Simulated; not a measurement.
Input:

SiO2:
Space group Cmce (No. 64); a = 2.6743 Å, b = 4.6284 Å, c = 9.7312 Å, α = β = γ = 90.00°

```
atom  site  symmetry       x       y       z
----  ----  --------  ------  ------  ------
Si      4a     2/m..  0.0000  0.0000  0.0000
O       8f       m..  0.0000  0.1667  0.4073
```
(The calculation used a cell of 6 atoms; values per cell refer to that cell.)

This is the r²SCAN-relaxed structure.

Problem. All from plane-wave PAW r²SCAN, unless another level is named. Predict the Bader charges.

Solution. Si +3.32, O -1.66 e.

The cell is a constructed one: a structure type filled with these elements; the Crystallography Open Database copy checked does not list it. It is not the phase usual at ambient conditions (space group No. 92, 152, 154). Symmetry was held in the r²SCAN relaxation. At this level the phase is mechanically unstable. The volume moved by 35 % from the start of the relaxation.

Potentials: the later of the program's two PAW sets.
